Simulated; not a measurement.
An input:

Input:
```yaml
crystal:
  lattice:
    - [2.6904996325, 0.0, 0.0]
    - [-1.3452498162, 2.3300410306, 0.0]
    - [0.0, 0.0, 4.2510125102]
  atoms:
    - { symbol: Ru, position: [0.6666666667, 0.3333333333, 0.75] }
    - { symbol: Ru, position: [0.3333333333, 0.6666666667, 0.25] }
kpoints:
  mp_grid: { grid: [13, 13, 7] }
  band_path:
    path:
      - [[0.0, 0.0, 0.0], [0.5, 0.0, 0.0], [0.3333333333, 0.3333333333, 0.0], [0.0, 0.0, 0.0], [0.0, 0.0, 0.5], [0.5, 0.0, 0.5], [0.3333333333, 0.3333333333, 0.5], [0.0, 0.0, 0.5]]  # Γ-M-K-Γ-A-L-H-A
      - [[0.5, 0.0, 0.5], [0.5, 0.0, 0.0]]  # L-M
      - [[0.3333333333, 0.3333333333, 0.5], [0.3333333333, 0.3333333333, 0.0]]  # H-K
    npoints: 8
basis: { xc_grid: 2 }
hamiltonian:
  xc: pbesol
  pseudopotentials: { paw: { folder: ./paw }, kind: paw_fr }
magnetization: { noncollinear: true, spin_orbit: true }
scf:
  n_extra_bands: 12
  convergence: { dr2_threshold: 0.0000000001 }
  occupations: { method: gaussian, width: 0.05 }
output: { eigenvalues: true }
```

Question: How many symmetry operations and irreducible k-points will the run report?

Answer: 24 operations, 84 of 1183 k-points.

Question: With a cutoff of 420 eV, how many plane waves at Γ?

Answer: 537.

It took around 22 core-seconds (rough) on shared server cores.

Space group P6_3/mmc (hcp (Mg type)). Symmetry was held in the PBEsol relaxation; of distortions, only those at the zone centre were tested. The run is not spin-polarised.

Potentials: the earlier of the program's two PAW sets. The files were generated under PBE; for other functionals the program regenerates the frozen cores, and for LDA and PBEsol the local potential too.

The program is a plane-wave DFT code.
